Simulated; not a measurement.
A starting guess for Nb:

```
CELL_PARAMETERS angstrom
     -1.65000     1.65000     1.65000
      1.65000    -1.65000     1.65000
      1.65000     1.65000    -1.65000
ATOMIC_POSITIONS crystal
  Nb 0.00000 0.00000 0.00000
```

**Question.** What pressure does the unnamed program at the PBE+D3(BJ) level (PAW) find here?

**Answer.** -5.1 GPa.

**Question.** Cell and atoms are relaxed under the start's symmetry. What changes?

**Answer.** The volume shrinks by 3.0 % and the energy changes by -9 meV/atom; space group Im-3m. Structure at the end of this first relaxation, on a 14×14×14 k-mesh:
```
CELL_PARAMETERS angstrom
     -1.63335     1.63335     1.63335
      1.63335    -1.63335     1.63335
      1.63335     1.63335    -1.63335
ATOMIC_POSITIONS crystal
  Nb 0.00000 0.00000 0.00000
```

The PBE+D3(BJ) relaxation kept the symmetry of its start. No spin polarisation was allowed. The pairwise dispersion correction was not fitted to metals.

Potentials: the earlier of the program's two PAW sets.
